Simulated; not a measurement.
Data:

MgSe:
```xyz
4
Lattice="4.1718 0.0000 0.0000 -2.0859 3.6129 0.0000 0.0000 0.0000 6.7149" Properties=species:S:1:pos:R:3 pbc="T T T"
Mg     2.0859     1.2043     3.3425
Mg     0.0000     2.4086     6.6999
Se     2.0859     1.2043     5.8904
Se     0.0000     2.4086     2.5330
```

This is the LDA-relaxed structure. Tensor components refer to the Cartesian frame of this cell.

### Question
All from the unnamed program at the LDA level (PAW), unless another level is named. Estimate the piezoelectric stress constants (proper, relaxed ions, C/m²).

### Answer
e15 = e24 = -0.16, e31 = e32 = -0.22, e33 = 0.51.

### Question
Give the Young's modulus.

### Answer
41.3 GPa.

### Question
What about the vibrational entropy at 300 K?

### Answer
33.1 J/(K·mol of atoms).

### Question
What about the highest zone-centre frequency (without LO–TO term)?

### Answer
296 cm⁻¹.

Space group P6_3mc (wurtzite). The first step of the workflow began from a Materials Project structure, measured or hypothetical; the Crystallography Open Database copy checked does not list it. COD files the formula under space group No. 225. Its standing as an ambient phase is unchecked. The cell was relaxed with LDA under the symmetry of its start; whether a distortion lowers the energy is not shown. Signs of piezoelectric constants follow the polarity of the cell as given.

Potentials: the earlier of the program's two PAW sets. The files were generated under PBE; for other functionals the program regenerates the frozen cores, and for LDA and PBEsol the local potential too.
